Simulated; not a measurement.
Ge₃N₄ (space group P6_3/m)

```
Ge3N4
1.0
    8.05658     0.00000     0.00000
   -4.02829     6.97720     0.00000
    0.00000     0.00000     3.08457
Ge N
6 8
Direct
  0.83056   0.23716   0.75000
  0.16944   0.76284   0.25000
  0.59340   0.83056   0.25000
  0.40660   0.16944   0.75000
  0.76284   0.59340   0.75000
  0.23716   0.40660   0.25000
  0.66667   0.33333   0.75000
  0.33333   0.66667   0.25000
  0.66963   0.97421   0.75000
  0.33037   0.02579   0.25000
  0.69542   0.66963   0.25000
  0.30458   0.33037   0.75000
  0.02579   0.69542   0.75000
  0.97421   0.30458   0.25000
```

E(V) scan at fixed shape, V₀ the volume above. The atoms relax within the cell's symmetry.

Computed with PBEsol (plane waves to 420 eV, PAW, scalar-relativistic). k mesh 4×4×9 (Γ-centred), Fermi-Dirac smearing 0.05 eV. E stands for the smeared free energy. Stress and pressure are positive under compression. With the shape held, the modulus is that of even scaling; a crystal free to change shape is softer. Ge3N4 was relaxed with its symmetry unable to fall. This structure of Ge3N4 comes from the Materials Project and wasn't matched to a measured cell, so whether it has been observed is unchecked. The zero of ΔE is the relaxed starting cell.

| V (Å³/atom) | ΔE (meV/atom) |
|---|---|
| 10.403 | withheld |
| 10.899 | 128.5 |
| 11.394 | 53.2 |
| 11.890 | 12.4 |
| 12.385 | 0.0 |
| 12.880 | 10.8 |
| 13.376 | 40.5 |
| 13.871 | 85.5 |
| 14.367 | 142.7 |

Problem. Fit a third-order Birch-Murnaghan form (E₀, V₀, B₀, B₀′ free) to the given rows and predict ΔE at V = 10.403.

Solution. Least squares on the 8 given rows: ΔE = E₀ + (9V₀B₀/16)·y²·[2 + (B₀′ − 4)y], y = (V₀/V)^(2/3) − 1, with V₀ = 12.384 Å³/atom, B₀ = 185.8 GPa (160.2 GPa = 1 eV/Å³; the term in eV is multiplied by 1000), B₀′ = 4.13, E₀ = 0.12 meV/atom; root-mean-square residual 0.11 meV/atom. At 10.403 the fit gives 247.4 meV/atom; the calculation gives 245.7 meV/atom, so the extrapolation is off by 1.7 (+0.7 %). For the pressure the fit gives 46.5 GPa against the computed 45.6 GPa.

(Under strain, the slope of the energy per volume gives the stress and its curvature an elastic modulus.)
